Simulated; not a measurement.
CaGaN:
```
CELL_PARAMETERS angstrom
      3.59022     0.00000     0.00000
      0.00000     3.59022     0.00000
      0.00000     0.00000     7.56355
ATOMIC_POSITIONS crystal
  Ga 0.00000 0.50000 0.08326
  Ga 0.50000 0.00000 0.91674
  Ca 0.00000 0.50000 0.64850
  Ca 0.50000 0.00000 0.35150
  N  0.00000 0.50000 0.32949
  N  0.50000 0.00000 0.67051
```

Relaxed with PBE. Special points in fractions of this cell's reciprocal vectors: Γ (0.000, 0.000, 0.000); X (0.000, 0.500, 0.000); M (0.500, 0.500, 0.000); Z (0.000, 0.000, 0.500); R (0.000, 0.500, 0.500); A (0.500, 0.500, 0.500).

### Question
List the band energies nearest the Fermi level at these points for PBE in a plane-wave PAW code.

### Answer
In eV from the Fermi level; about four levels below and three above (degenerate sets whole), none deeper than 8.9 eV; points with the same levels are listed once.

| k | below | above |
|---|---|---|
| Γ | -1.13 -1.13 -0.81 -0.81 | 2.07 2.13 2.13 |
| X | -1.82 -1.82 -1.73 -1.73 | 3.51 3.51 4.67 4.67 |
| M | -1.43 -1.43 -0.92 -0.92 | 3.62 3.62 4.28 4.28 |
| Z | -1.11 -1.11 -0.90 -0.90 | 1.11 2.15 2.65 2.65 |
| R | -2.23 -2.23 -1.74 -1.74 | 3.03 3.03 5.06 5.06 |
| A | -0.90 -0.90 -0.13 -0.13 | 1.83 1.83 4.80 4.80 |

Space group P4/nmm. The workflow started from an entry of the Crystallography Open Database (COD). Its standing as an ambient phase is unchecked. Symmetry was held in the PBE relaxation; whether a distortion lowers the energy is not shown. Spin–orbit coupling is left out wherever it is not named.

Potentials: the later of the program's two PAW sets.
